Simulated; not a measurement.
# How far is this GeAs5 from the hull?

Theory: DFT PBE, scalar-relativistic, plane waves, PAW. All cells share a 420 eV cutoff and Γ-centred k meshes spaced at most about 0.3 Å⁻¹ (about 0.25 or finer for metals, 2π included). No spin polarisation.

The zero of energy is the elements' standard structures at the same level; no fitted shifts are applied.

All energies are static (0 K, no zero-point motion). Weakly bound directions are ill-defined at this level, which has no dispersion term (GeAs2 Pbam). In GeAs5 P6/mmm an odd number of electrons in the primitive cell allows no gap without spin; a larger cell or a magnetic state could open one. The reference form of As is held partly by dispersion forces, which this level lacks.

The competitors are the elements and 4 reference phases of this chemical system (from databases or known types: Ge3As4, GeAs, GeAs2, GeAs3), relaxed at the same level; other known phases may be missing.

The candidate was reached from: random cell.

```
CELL_PARAMETERS angstrom
9.11707 0.00000 0.00000
-4.55853 7.89561 0.00000
0.00000 0.00000 2.54211
ATOMIC_POSITIONS crystal
Ge 0.00000 0.00000 0.00000
As 0.50000 0.00000 0.00000
As 0.00000 0.50000 0.00000
As 0.50000 0.50000 0.00000
As 0.33333 0.66667 0.00000
As 0.66667 0.33333 0.00000
```

Problem. Is it stable, and against what?

Solution. Not stable. Its formation energy is 0.573 eV/atom. The lowest competing mixture at this composition is this:

```
phase    space group             source  share of atoms  ΔE_f (eV/atom)
   As              -            element          0.5000         -0.0010
GeAs2  Pbam (No. 55)  Materials Project          0.5000          -0.053
```

The lowest database cell of As (-0.0010) lies slightly below the reference, hence the non-zero entry.

The mixture lies at -0.027 eV/atom, and the candidate lies 0.60 eV/atom above it. The candidate matches no cell in the subsets of the Crystallography Open Database and the Materials Project at hand. The margin is far too high for a likely synthesis. It holds Ge–Ge chains (shortest 2.54 Å) and As–As bonds in all directions (shortest 2.54 Å).
